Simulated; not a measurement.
BaF2 (fluorite, Fm-3m) at seven volumes, DFT-r²SCAN with PAW potentials, scaled uniformly. One row is withheld.

```json
[
 {"V (Å³/atom)": "18.027", "P (GPa)": "7.20", "gap on the k-mesh (eV)": "7.81"},
 {"V (Å³/atom)": "18.622", "P (GPa)": "4.37", "gap on the k-mesh (eV)": "7.67"},
 {"V (Å³/atom)": "19.216", "P (GPa)": "2.00", "gap on the k-mesh (eV)": "7.54"},
 {"V (Å³/atom)": "19.810", "P (GPa)": "0.00", "gap on the k-mesh (eV)": "7.41"},
 {"V (Å³/atom)": "20.404", "P (GPa)": "?", "gap on the k-mesh (eV)": "?"},
 {"V (Å³/atom)": "20.999", "P (GPa)": "-3.10", "gap on the k-mesh (eV)": "7.17"},
 {"V (Å³/atom)": "21.593", "P (GPa)": "-4.29", "gap on the k-mesh (eV)": "7.05"}
]
```

Problem. Fit the shown pressures and predict the withheld one.

Solution. P = (3/2)B₀(x^(7/2) − x^(5/2))[1 + (3/4)(B′ − 4)(x − 1)] with x = (V₀/V)^(2/3). Least squares on the six rows gives V₀ = 19.810 Å³/atom, B₀ = 61.0 GPa, B′ = 4.73. At V = 20.404, x = 0.9805 and P = -1.68 GPa. The run itself gave -1.68 GPa.

Problem. Do the same for the gap.

Solution. A parabola in y = ln(V/V₀) gives E_g = 7.41 + (-4.2)y + (0)y² eV; at y = 0.0295 that is 7.29 eV. The run gave 7.29 eV.

The cell was relaxed with r²SCAN under the symmetry of its start. Spin–orbit coupling is left out wherever it is not named.

Potentials: the later of the program's two PAW sets.
